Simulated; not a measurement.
**TiCo: from a starting cell to a relaxed one**

The start is a relaxed TiCo cell deformed by the Cartesian strain tensor (xx, yy, zz, yz, xz, xy) = (-0.014, -0.106, -0.157, 0.000, 0.028, -0.045). Cell shape, volume and atoms are optimised at zero target pressure with PBE (plane waves to 420 eV, PAW, scalar-relativistic). The first steps use a coarse 11×12×13 k-mesh.

The start:
```
TiCo
1.0
    2.94397    -0.13436     0.08211
   -0.13436     2.66927    -0.00149
    0.08211    -0.00149     2.51700
Ti Co
1 1
Direct
  0.00000   0.00000   0.00000
  0.50000   0.50000   0.50000
```
Spin-polarised start, with parallel moments on Co.

**Question.** How large is the pressure on the unrelaxed cell, and of which sign?

**Answer.** +91.9 GPa (positive: the cell is compressed).

**Question.** How much energy is released per atom?

**Answer.** 0.82 eV/atom.

**Question.** How does the volume per atom move from start to end?

**Answer.** +35.0 %, from 9.86 to 13.31 Å³/atom.

**Question.** Does it find its way back to the structure it was made from?

**Answer.** The parent structure is recovered, Pm-3m (No. 221).

**Question.** How do the shortest distances between atoms change?

**Answer.** The closest pairs of elements (up to four, under 3.6 Å), start → end: Co–Ti 2.23 → 2.59 Å; Co–Co 2.52 → 2.99 Å; Ti–Ti 2.52 → 2.99 Å.

**Question.** What magnetic moments remain?

**Answer.** Net 0.44 μB/atom, ferromagnetic.

The end point of the relaxation:

Space group Pm-3m (No. 221); a = b = c = 2.986 Å, α = β = γ = 90.00°

| atom | site | symmetry | x | y | z |
|---|---|---|---|---|---|
| Ti | 1a | m-3m | 0.0000 | 0.0000 | 0.0000 |
| Co | 1b | m-3m | 0.5000 | 0.5000 | 0.5000 |

Final values are on a 16×16×16 k-mesh of the relaxed cell. Spin state reached: ferromagnetic (net 0.44 μB/atom), from parallel starting moments; other spin orders were not run from this start.

The run could not lose the symmetry of its start.

All atoms sit on sites fixed by symmetry, so only the cell could relax.
